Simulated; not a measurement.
HfO₂:
```
CELL_PARAMETERS angstrom
      5.04641     0.00000     0.00000
      0.00000     9.98273     0.00000
      0.00000     0.00000     5.21867
ATOMIC_POSITIONS crystal
  Hf 0.75422 0.11530 0.46431
  Hf 0.24578 0.88470 0.53569
  Hf 0.74578 0.88470 0.96431
  Hf 0.25422 0.11530 0.03569
  Hf 0.25422 0.38470 0.53569
  Hf 0.74578 0.61530 0.46431
  Hf 0.24578 0.61530 0.03569
  Hf 0.75422 0.38470 0.96431
  O  0.99747 0.47678 0.26159
  O  0.00253 0.52322 0.73841
  O  0.50253 0.52322 0.76159
  O  0.49747 0.47678 0.23841
  O  0.49747 0.02322 0.73841
  O  0.50253 0.97678 0.26159
  O  0.00253 0.97678 0.23841
  O  0.99747 0.02322 0.76159
  O  0.62779 0.29035 0.62493
  O  0.37221 0.70965 0.37507
  O  0.87221 0.70965 0.12493
  O  0.12779 0.29035 0.87507
  O  0.12779 0.20965 0.37507
  O  0.87221 0.79035 0.62493
  O  0.37221 0.79035 0.87507
  O  0.62779 0.20965 0.12493
```

Relaxed with PBEsol. Special points in fractions of this cell's reciprocal vectors: Γ (0.000, 0.000, 0.000); X (0.500, 0.000, 0.000); S (0.500, 0.500, 0.000); Y (0.000, 0.500, 0.000); Z (0.000, 0.000, 0.500); U (0.500, 0.000, 0.500); R (0.500, 0.500, 0.500); T (0.000, 0.500, 0.500).

Question: List the band energies nearest the valence-band maximum at these points for PBEsol in a plane-wave PAW code.

Answer: In eV from the valence-band maximum; about four levels below and three above (degenerate sets whole), none deeper than 8.9 eV; points with the same levels are listed once.

```tsv
k	below	above
Γ	-0.17 -0.12 -0.04 0.00	4.48 4.92 5.01
X	-0.19 -0.19 -0.16 -0.16	4.35 4.35 5.04 5.04
S	-0.23 -0.23 -0.23 -0.23	4.64 4.64 4.64 4.64
Y	-0.11 -0.11 -0.06 -0.06	4.76 4.76 4.81 4.81
Z	-0.40 -0.40 -0.22 -0.22	4.81 4.81 5.19 5.19
U	-0.46 -0.46 -0.46 -0.46	4.66 4.66 4.66 4.66
R	-0.62 -0.62 -0.62 -0.62	4.84 4.84 4.84 4.84
T	-0.37 -0.37 -0.37 -0.37	4.87 4.87 4.87 4.87
```

Space group Pbca. The first step of the workflow began from a Materials Project structure, measured or hypothetical; the Crystallography Open Database files this formula in space group No. 61, but the cells were not matched. It is not the phase usual at ambient conditions (space group No. 14, 29). Symmetry was held in the PBEsol relaxation; its stability against distortions is not shown here. No spin polarisation was allowed. Spin–orbit coupling is left out wherever it is not named.

Potentials: the earlier of the program's two PAW sets. The files were generated under PBE; for other functionals the program regenerates the frozen cores, and for LDA and PBEsol the local potential too.
